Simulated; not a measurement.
## Single run: K₃MoF₆

Launch command:

```bash
dft run input.yaml --threads 1 --pin off --max-ram 2560MiB --backend cpu --events-out ev --progress --plain --runs-dir out
```

The input file (plane waves):

```yaml
crystal:
  lattice:
    - [0.0, 4.448583, 4.448583]
    - [4.448583, 0.0, 4.448583]
    - [4.448583, 4.448583, 0.0]
  atoms:
    - { symbol: Mo, position: [0.0, 0.0, 0.0] }
    - { symbol: K, position: [0.25, 0.25, 0.25] }
    - { symbol: K, position: [0.75, 0.75, 0.75] }
    - { symbol: K, position: [0.5, 0.5, 0.5] }
    - { symbol: F, position: [0.7971, 0.2029, 0.2029] }
    - { symbol: F, position: [0.2029, 0.7971, 0.2029] }
    - { symbol: F, position: [0.2029, 0.7971, 0.7971] }
    - { symbol: F, position: [0.7971, 0.2029, 0.7971] }
    - { symbol: F, position: [0.2029, 0.2029, 0.7971] }
    - { symbol: F, position: [0.7971, 0.7971, 0.2029] }
  symmetry: { tolerance: 0.0003 }
kpoints:
  mp_grid: { grid: [4, 4, 4], shift: [0, 0, 0] }
magnetization:
  spin_polarized: false
scf:
  occupations: { method: fermi_dirac }
  initial_density: { chi_scale: 0.1 }
hamiltonian:
  pseudopotentials: { kind: paw }
  xc: r2scan
basis:
  ecutwfc: 500
  ecutrho_ratio: 9
output:
  forces: true
  stress: true
  eigenvalues: true
```

Origin of the cell: a known structure type with other elements, at an estimated volume, so it need not be a known compound.

The smearing width isn't typed, so it takes its default of 0.1 eV.

Output (shortened):

```
Pseudopotentials: kind: paw
Pseudopotential: Mo, paw, valence charge 14, recommended cutoff 500 eV (meta_gga), Mo.paw
Pseudopotential: K, paw, valence charge 9, recommended cutoff 500 eV (meta_gga), K.paw
Pseudopotential: F, paw, valence charge 7, recommended cutoff 500 eV (meta_gga), F.paw
Functional definition: r2SCAN
  exchange = r2scan_x(k0 = k0, k1 = k1, a1 = a1)
  correlation = r2scan_c
Crystal: 10 atoms, lattice volume = 176.074 Å³
Basis set: ecut = 500 eV, 4477 PW (Γ), exchange–correlation on 288×288×288 points (64 copies of the dense FFT grid, shifted against one another)
Bands: 52, of which v1, the nominal top of the filled ones, is band 42 counted from 1 (41 counted from 0)
Symmetry: 48 space group operations
[… 11 lines left out …]
Initial density: superposition of atomic densities (chi_scale 0.1, normalization cell, long waves kept (reshape's long-wave potential 0.07 eV rms))
Functional: x = r2scan, c = r2scan; τ floored in thin density (d = 2e-4 eV/Å³)
SCF iter   1: F=—  HF=-14469.984256 eV  Δρ=1.19e-1  dr2=5.12e1  dr2_τ=8.69e-1
SCF iter   2: F=—  HF=-14457.656172 eV  Δρ=5.66e-2  dr2=3.80e0  dr2_τ=1.98e0
SCF iter   3: F=—  HF=-14458.579160 eV  Δρ=1.96e-2  dr2=8.33e-1  dr2_τ=6.62e-2
SCF iter   4: F=—  HF=-14458.709978 eV  Δρ=8.46e-3  dr2=2.36e-1  dr2_τ=1.04e-2
SCF iter   5: F=—  HF=-14458.687590 eV  Δρ=5.35e-3  dr2=1.05e-1  dr2_τ=7.39e-4
SCF iter   6: F=—  HF=-14458.677799 eV  Δρ=3.55e-3  dr2=3.95e-2  dr2_τ=4.43e-4
SCF iter   7: F=—  HF=-14458.672736 eV  Δρ=7.96e-4  dr2=1.24e-3  dr2_τ=1.28e-4
SCF iter   8: F=—  HF=-14458.672671 eV  Δρ=2.04e-4  dr2=7.63e-5  dr2_τ=8.30e-6
SCF iter   9: F=—  HF=-14458.672461 eV  Δρ=3.94e-5  dr2=2.38e-6  dr2_τ=3.80e-7
SCF iter  10: F=—  HF=-14458.672462 eV  Δρ=1.12e-5  dr2=3.92e-7  dr2_τ=2.12e-8
SCF iter  11: F=-14458.672462 eV  HF=-14458.672462 eV  Δρ=3.75e-6  dr2=5.37e-8  dr2_τ=1.35e-9
SCF 1 converged in 11 iterations: F = -14458.672462 eV  dr2 = 5.37e-8
SCF converged after 11 iterations
Free energy (F): -14458.672462 eV
Harris-Foulkes:  -14458.672462 eV  (|F-HF|=3.96e-8)
Internal energy: -14458.289844 eV  (E = F + TS)
E sigma→0 (E₀):  -14458.481153 eV
Entropy (-TS):   -0.382618 eV (-38.262 meV/atom)
Fermi energy:    8.784216 eV
--- Per-component energies (eV) ---
  E_band       = -837.585394
  E_kinetic    = 2477.182297
  E_local      = -8216.521299  (includes V_loc(G=0)·N_el)
  E_nonlocal   = 624.846805
  E_hartree    = 3167.574675
  E_xc         = -1059.884799
  E_vxc        = -1518.031226  (∫ρ·V_xc dr)
  E_paw        = -6803.798194  (= ΣΔE_a)
  E_vpaw       = -642.078752  (= ΣTr[D̂ρ^β])
  E_aug_tail   = -0.000033  (compensation charges beyond the density's cutoff)
  E_vtau       = 101.848513  (kinetic-family band-sum trace: ∫τ·v_τ [+ j·A + Jᵃ·Aᵃ] dr)
  E_ewald      = -4646.691186
  E_core_change = -0.998108  (= ΣΔE_core)
  E_smearing   = -0.382618  (= −TS)
  Σ components = -14458.672462   (vs F -14458.672462, Δ=0.00e0)
--- Forces (eV/Å), atoms counted from 1 ---
  atom   1  Mo     0.000000     0.000000     0.000000
  atom   2  K      0.000000     0.000000    -0.000000
  atom   3  K     -0.000000     0.000000    -0.000000
  atom   4  K      0.000000    -0.000000    -0.000000
  atom   5  F      6.644427     0.000000     0.000000
  atom   6  F     -0.000000     6.644427    -0.000000
  atom   7  F     -6.644427    -0.000000    -0.000000
  atom   8  F     -0.000000    -6.644427     0.000000
  atom   9  F      0.000000     0.000000     6.644427
  atom  10  F      0.000000     0.000000    -6.644427
  max |Σ_I F_I| component: 3.55e-15 eV/Å
--- Stress (GPa, compression-positive) ---
       20.489479       0.000000       0.000000
        0.000000      20.489479       0.000000
        0.000000       0.000000      20.489479
  P = ⅓ Tr σ = 20.4895 GPa (204.895 kbar)
```

Caveats: no moments, though an odd count or open d shells may carry them; the given cell is far from equilibrium, with atoms too close or a volume far off; the k mesh is coarse if the cell is a metal.

The run took 20 s on 1 thread of Intel(R) Xeon(R) 6975P-C (Granite Rapids) (shared host), peak memory 2.2 GiB, from the program's own first density.
